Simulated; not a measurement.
AlRu (CsCl type), relaxed with r²SCAN (plane waves, PAW): a = b = c = 2.982 Å, α = β = γ = 90.00°.

| Property | Result |
|---|---|
| ΔH_f (eV/atom) | -0.72 |
| B₀ by P(V) fit (GPa) | 221 |
| K_Hill (GPa) | 221 |
| G_Hill (GPa) | 118 |
| Θ_D (K) | 537 |

### Question
The same phase is relaxed and computed with PBEsol in the same code. What are the cell and these values now?

### Answer
a = b = c = 2.9762 Å, α = β = γ = 90.00°.

- ΔH_f (eV/atom) = -0.63
- B₀ by P(V) fit (GPa) = 219
- K_Hill (GPa) = 219
- G_Hill (GPa) = 116
- Θ_D (K) = 531

All cells were relaxed under the symmetry of their starts (and spin orders); stability against distortions was not tested throughout. Rows with no word on spin ran without spin polarisation. Scalar-relativistic: spin–orbit coupling is off unless named, which matters more the heavier the elements.

Potentials: the earlier of the program's two PAW sets. The files were generated under PBE; for other functionals the program regenerates the frozen cores, and for LDA and PBEsol the local potential too.

The program is a plane-wave DFT code.

Formation energies count from the lowest solids of the elements computed at the same level, not from gases.
